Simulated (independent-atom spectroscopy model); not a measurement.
## Nd₂Ni₁₂P₇: X-ray fluorescence

Material: Nd₂Ni₁₂P₇, density 7.507 g/cm³ (from a DFT-relaxed cell). Calculated with the Sherman equation for a thick sample under monochromatic light: primary fluorescence only, ideal detector. Only a fixed set of main lines is modelled (Kα, Kβ; from Sc Lℓ, Lη, Lα, Lβ1-4,6,15, Lγ1-3; from Gd Mα and Mβ, which are rough), and Siegbahn partners within 80 eV are merged at their weighted mean. Lines under 1 keV or 0.3 % are left out.

Conditions: 40 keV photons, incidence 90°, take-off 30° from the surface.

```
energy (keV)  assignment  relative intensity  depth (μm)
       5.228    Nd Lα1,2                 4.8         3.2
       5.722      Nd Lβ1                 3.8         4.1
       5.723      Nd Lβ4                 1.2         4.1
       5.829      Nd Lβ3                 1.9         4.3
       6.090   Nd Lβ2,15                 1.2         4.9
       6.604      Nd Lγ1                0.60         3.8
       6.894    Nd Lγ2,3                0.62         3.5
       7.472    Ni Kα1,2               100.0         3.9
       8.265    Ni Kβ1,3                17.5         5.1
```

The depth is the 1/e sampling depth of each line in this geometry.

No peak is listed for P: its lines are not excited, lie outside the range or fall under the cut.
